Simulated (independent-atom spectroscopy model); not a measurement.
**X-ray reflectivity of CeO₂ / CdTe / Al / Si**

Model calculation of the specular X-ray reflectivity by Parratt recursion with Névot-Croce roughness and Henke factors; no beam divergence or background; θ is the grazing angle of incidence, not 2θ. Photon energy 8047.8 eV; layers from the top.

| layer | density (g/cm³) | thickness (nm) | roughness of its top (nm) |
| --- | --- | --- | --- |
| CeO₂ | 6.87 | 2.62 | 0.31 |
| CdTe | 5.19 | 16.8 | 0.36 |
| Al | 2.3 | 30.1 | 0.76 |
| Si | 2.33 | substrate | 0.69 |

(θ (°), log₁₀ R): (0.070, -0.03), (0.090, -0.03), (0.110, -0.04), (0.130, -0.05), (0.150, -0.06), (0.170, -0.07), (0.190, -0.09), (0.210, -0.10), (0.230, -0.13), (0.250, -0.16), (0.270, -0.20), (0.290, -0.27), (0.310, -0.39), (0.330, -0.60), (0.350, -0.92), (0.370, -1.24), (0.390, -1.32), (0.410, -1.24), (0.430, -1.20), (0.450, -1.24), (0.470, -1.36), (0.490, -1.53), (0.510, -1.73), (0.530, -1.92), (0.550, -2.01), (0.570, -1.96), (0.590, -1.88), (0.610, -1.85), (0.630, -1.86), (0.650, -1.90), (0.670, -1.99), (0.690, -2.13), (0.710, -2.29), (0.730, -2.42), (0.750, -2.48), (0.770, -2.47), (0.790, -2.43), (0.810, -2.39), (0.830, -2.37), (0.850, -2.39), (0.870, -2.45), (0.890, -2.55), (0.910, -2.66), (0.930, -2.78), (0.950, -2.89), (0.970, -2.96), (0.990, -2.94), (1.010, -2.90), (1.030, -2.88), (1.050, -2.88), (1.070, -2.90), (1.090, -2.94), (1.110, -3.03), (1.130, -3.14), (1.150, -3.26), (1.170, -3.36), (1.190, -3.41), (1.210, -3.43), (1.230, -3.42), (1.250, -3.39)

The reflectivity stays below one half from 0.31° on. Away from its ends the grid shows 5 minima deeper than 0.02 in log₁₀ R, and log₁₀ R is -3.4 at 1.25°.
